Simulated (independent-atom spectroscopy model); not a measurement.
**Microprobe k-ratios of ThBr₄**

Material: ThBr₄, density 5.769 g/cm³ (from a cell in the Crystallography Open Database). k-ratios are calculated against notional pure-element standards by Monte Carlo with 8000 tracks; absorption is included, secondary fluorescence is not, and H to Be give no line.

Beam 20 keV at normal incidence, take-off angle 52.5°.

```
 line  mass share (%)  k-ratio  k / mass fraction  escaping fraction  mean depth (nm)
Th Mα            42.1    0.345               0.82               0.72              480
Br Lα            57.9    0.469               0.81               0.53              520
```

Run: 0.95 s of CPU time on 1 thread of Intel(R) Xeon(R) Processor @ 2.60GHz (shared host), peak memory 0.87 GiB. The time includes the standards where they had not yet been cached.
